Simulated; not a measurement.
# YbSi2: computed property card

YbSi₂:
Space group P6/mmm (No. 191); a = 4.009 Å, b = 4.009 Å, c = 3.932 Å, α = 90.00°, β = 90.00°, γ = 120.00°

```csv
atom,site,symmetry,x,y,z
Yb,1a,6/mmm,0.0000,0.0000,0.0000
Si,2d,-6m2,0.3333,0.6667,0.5000
```

Space group P6/mmm (No. 191); conventional cell a = 4.009 Å, b = 4.009 Å, c = 3.932 Å, α = 90.00°, β = 90.00°, γ = 120.00°.

Method: DFT-r²SCAN with PAW potentials. Geometry: relaxed at this level of theory. Other levels are named where they apply.

### Cell and energy

* **Volume per atom**: 18.24 Å³
* **Density**: 6.96 g/cm³
* **Formation energy from the elements (no fitted shifts)**: -0.53 eV/atom

### Electronic structure

- Electronic character: metallic (no gap)
- Density of states at the Fermi level: 0.33 states/eV per atom (mean over ±0.08 eV)
- Gap with spin–orbit coupling: none (metallic)

### Magnetism

- Magnetic order: non-magnetic (starting moments vanished)

### Mechanics

* **Bulk modulus (Birch–Murnaghan fit)**: 73.2 GPa
* **Pressure derivative B′**: 5.2

### Charges

- Bader charges = Yb +1.35, Si -0.68 e

The workflow started from an entry of the Crystallography Open Database (COD). Its standing as an ambient phase is unchecked. The cell was relaxed with r²SCAN under the symmetry of its start; its stability against distortions is not shown here. The workflow began spin-polarised and lost its moments. The 4f shell is in the valence. No Hubbard U is applied. The references are the lowest solids computed at this level, not always the standard phases. Spin–orbit coupling is left out wherever it is not named.

Potentials: the later of the program's two PAW sets.
